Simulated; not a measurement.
Screening candidate structures of BiMo₃

Level of theory: DFT PBE, scalar-relativistic, plane waves, PAW. The screen uses 420 eV, coarse Γ-centred meshes (up to 0.6 Å⁻¹ on the start cell), Gaussian smearing of 0.2 eV, tolerances of 0.08 eV/Å and 0.8 GPa and 16 steps at most, with the symmetry of each start kept. No spin polarisation. Energies are free energies per atom, good to about 0.1 eV/atom between metallic cells, end volumes are rough, and groups of ends are read at 0.1 Å.

The candidates are structure types from databases with the species swapped and random cells on Wyckoff sites, with guessed sizes.

```tsv
#	made from	sites	V start (Å³/atom)
1	BCl3 cell (P6_3/m)	Bi 2c; Mo 6h	23.7
2	YCd3 cell (Fm-3m)	Bi 4a; Mo 4b, 8c	20.2
3	random sites (Fm-3m)	Bi 4b, 4a; Mo 24e	24.8
4	random sites (P-4m2)	Bi 1b; Mo 2g, 1c	25.8
5	random sites (I4/mmm)	Bi 2b; Mo 4d, 2a	26.2
6	random sites (P4/nmm)	Bi 2c; Mo 4e, 2b	23.3
7	random sites (P4/mmm)	Bi 2g; Mo 4k, 2e	21.3
8	Mn3Fe cell (Pmmm)	Bi 1a; Mo 1c, 2t	22.7
9	random sites (P6/mmm)	Bi 1a; Mo 3g	21.4
10	random sites (P4/nmm)	Bi 2c; Mo 4f, 2b	25.3
11	AgTe3 cell (P4/mmm)	Bi 1a; Mo 2g, 1b	21.4
12	random sites (Cmmm)	Bi 2d; Mo 4l, 2a	21.6
13	random sites (P4/nmm)	Bi 2c; Mo 4e, 2c	20.7
14	random sites (P6/mmm)	Bi 1b; Mo 2c, 1a	26.3
15	random sites (P4mm)	Bi 1a; Mo 1b, 1b, 1a	24.6
16	SnMo3 cell (Pm-3n)	Bi 2a; Mo 6c	17.2
17	SbPd3 cell (Fm-3m)	Bi 4b; Mo 8c, 4a	18.6
18	SnPd3 cell (P4/mmm)	Bi 1a; Mo 2e, 1c	18.0
19	HfRh3 cell (Pm-3m)	Bi 1a; Mo 3c	21.1
20	Co3Ir cell (P-6m2)	Bi 1b; Mo 1a, 2i	22.3
21	random sites (P6/mmm)	Bi 2d; Mo 6l	23.6
```

Q: Which candidates end lowest after the short relaxation, and how do the others rank?

A: The lowest end has space group P4/mmm (No. 123) and 18.5 Å³/atom; candidates 12 and 15 both fall into it. The lowest start before relaxing, candidate 16, ends close behind. 3 other ends lie within 0.1 eV/atom of it, so the top isn't resolved yet.

| # | E start (eV/atom) | E end (eV/atom) | end group | V end (Å³/atom) | finished | same end as |
| --- | --- | --- | --- | --- | --- | --- |
| 15 | 1.74 | 0.00 | P4/mmm | 18.5 | yes | - |
| 16 | 0.01 | 0.01 | Pm-3n | 17.6 | yes | - |
| 8 | 0.71 | 0.01 | Pmmm | 19.1 | yes | - |
| 12 | 0.15 | 0.02 | P4/mmm | 18.7 | yes | 15 |
| 1 | 17.19 | 0.02 | P6_3/mmc | 19.4 | yes | - |
| 2 | 0.31 | 0.15 | Fm-3m | 17.7 | yes | - |
| 17 | 0.17 | 0.15 | Fm-3m | 17.6 | yes | 2 |
| 5 | 2.23 | 0.15 | Fm-3m | 17.6 | yes | 2 |
| 20 | 0.64 | 0.15 | P-6m2 | 18.8 | yes | - |
| 18 | 0.26 | 0.17 | P4/mmm | 17.8 | yes | - |
| 19 | 0.52 | 0.27 | Pm-3m | 17.8 | yes | - |
| 13 | 3.76 | 0.56 | P4/nmm | 24.6 | stopped early | - |
| 9 | 1.69 | 0.66 | P6/mmm | 19.1 | yes | - |
| 6 | 2.17 | 0.74 | P4/mmm | 19.7 | yes | - |
| 14 | 1.92 | 0.81 | P6/mmm | 24.5 | yes | - |
| 21 | 3.51 | 0.82 | P6/mmm | 24.3 | yes | - |
| 11 | 1.83 | 0.89 | P4/mmm | 21.4 | yes | - |
| 10 | 1.74 | 1.04 | P4/nmm | 22.2 | yes | - |
| 4 | 2.50 | 1.35 | P-4m2 | 28.3 | yes | - |
| 7 | 13.01 | 1.38 | P4/mmm | 35.9 | stopped early | - |
| 3 | 4.23 | 3.09 | Pm-3m | 33.6 | yes | - |

Energies count from the lowest end; groups are read at 0.1 Å. Cells stopped early, at the step cap or the time limit, are upper bounds. Ends are matched loosely, so a merged end can be a slightly distorted copy, and ends listed apart can be strained forms of one structure.

These runs have no spin–orbit coupling, which can matter for Bi. The runs shown took about 29 CPU minutes on Intel(R) Xeon(R) Processor @ 2.70GHz, a shared host. Some candidate types were left out of the draw beforehand, so a known form may be missing.
